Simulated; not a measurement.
HgS:
```xyz
6
Lattice="4.2008 0.0000 0.0000 -2.1004 3.6380 0.0000 0.0000 0.0000 9.5736" Properties=species:S:1:pos:R:3 pbc="T T T"
Hg     3.0784     0.0000     6.3824
Hg    -1.5392     2.6659     3.1912
Hg     0.5612     0.9721     0.0000
S      2.0317     0.0000     1.5956
S     -1.0159     1.7595     7.9780
S      1.0845     1.8785     4.7868
```

Relaxed with r²SCAN+D4. Special points in fractions of this cell's reciprocal vectors: Γ (0.000, 0.000, 0.000); M (0.500, 0.000, 0.000); K (0.333, 0.333, 0.000); A (0.000, 0.000, 0.500); L (0.500, 0.000, 0.500); H (0.333, 0.333, 0.500).

List the band energies nearest the valence-band maximum at these points for r²SCAN+D4 with spin–orbit coupling in a plane-wave PAW code.

In eV from the valence-band maximum; about four levels below and three above (degenerate sets whole), none deeper than 8.9 eV; points with the same levels are listed once.

```json
[
 {"k": "Γ", "below": "-0.07 -0.07 -0.06 -0.06", "above": "1.76 1.76 3.66 3.66"},
 {"k": "M", "below": "-0.73 -0.73 -0.62 -0.62", "above": "2.06 2.06 3.32 3.32"},
 {"k": "K", "below": "-0.82 -0.82 -0.82 -0.76", "above": "2.88 2.88 2.94"},
 {"k": "A", "below": "-0.06 -0.06 -0.05 -0.05", "above": "2.64 2.64 2.69 2.69"},
 {"k": "L", "below": "-0.70 -0.70 -0.67 -0.67", "above": "2.40 2.40 2.98 2.98"},
 {"k": "H", "below": "-1.85 -1.85 -1.85 -1.84 -0.59 -0.59", "above": "2.98 2.98 3.68 3.68"}
]
```

Space group P3_221. The cell was relaxed with r²SCAN+D4 under the symmetry of its start; of distortions, only those at the zone centre were tested.

Potentials: the later of the program's two PAW sets.
